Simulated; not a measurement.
Problem. Band gap from LDA minus that from PBE+D3(BJ) (eV), each on its own relaxed cell (plane waves, PAW; no spin–orbit coupling, no Hubbard U), over 16 phases of the class «crystals with elements from indium on»: what sign and size do you expect?

Solution. Mean -0.28 eV, median -0.21 eV, mean absolute 0.28 eV; eight in ten lie between -0.58 and -0.08 eV, and 6 % are above zero.

Some cases that may be named, with their rank among the 16 from the lowest: TlCl, CsCl type -0.66 eV (rank 2); TlBr, CsCl type -0.49 eV (rank 3); PbO, P4/nmm (Pb on 2c, O on 2a) -0.22 eV (rank 8); MgI2, CdI2 type -0.20 eV (rank 9); SnS, Pnma (Sn on 4c, S on 4c) -0.14 eV (rank 13); SnSe, Pnma (Sn on 4c, Se on 4c) -0.11 eV (rank 14).

The phases are those computed here (of each formula those with measured values and the lowest at some level), not a balanced benchmark, and neither functional is the truth. Pairs that end in unlike spin orders or unlike minima (c/a over 6 % apart, 30 % for weakly bound crystals), magnets with 4f shells, solids of gases and phases set aside for tests are left out.

13 are weakly bound layers, chains or molecules.

Weakly bound layers, chains or molecules computed without a dispersion correction (LDA does bind them, but through a cancellation of errors and not through true dispersion): PbO, P4/nmm (Pb on 2c, O on 2a) with LDA; MgI2, CdI2 type with LDA; SnS, Pnma (Sn on 4c, S on 4c) with LDA; SnSe, Pnma (Sn on 4c, Se on 4c) with LDA. All cells were relaxed under the symmetry of their starts (and spin orders); stability against distortions was not tested throughout. Spin–orbit coupling is left out wherever it is not named.

Potentials: the later of the program's two PAW sets.

The program is a plane-wave DFT code.
